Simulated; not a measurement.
Relaxed candidate structures of PbSe:

A. I4/mmm (No. 139), tI8; a = b = 4.3477 Å, c = 13.0762 Å, α = β = γ = 90.00°; Pb 4e (0.000, 0.000, 0.141); Se 4e (0.000, 0.000, 0.354)

B. Cmcm (No. 63), oS8; a = 4.275 Å, b = 11.991 Å, c = 4.433 Å, α = β = γ = 90.00°; Pb 4c (0.000, 0.372, 0.250); Se 4c (0.000, 0.137, 0.250)

C. Fm-3m (No. 225), cF8, rock salt type; a = b = c = 6.140 Å, α = β = γ = 90.00°; Pb 4b (0.500, 0.500, 0.500); Se 4a (0.000, 0.000, 0.000)

Question: Rank these by energy per atom (lowest first), as r2SCAN+rVV10 (plane waves to 500 eV, PAW, scalar-relativistic) gives it.

Answer: C (reference, the lowest among the structures calculated here), B (+0.035 eV/atom), A (+0.094 eV/atom)

Question: Give each candidate's band gap.

Answer: No candidate is metallic. A: 0.74 eV (no spin-orbit coupling); B: 1.17 eV (no spin-orbit coupling); C: 0.57 eV (no spin-orbit coupling).

Each run could gain symmetry but not lose that of its start, so entries can be saddle points. From databases, or of a type measured for this composition: Fm-3m, cF8, rock salt type; the others are generated cells (placed on structure types, drawn at random, substituted or restacked) that were not matched to a known phase here. Energies are at zero temperature and pressure, without zero-point motion. No spin polarisation in the result. Spin-orbit coupling is missing; with elements this heavy it can move band edges by tenths of an eV or more.
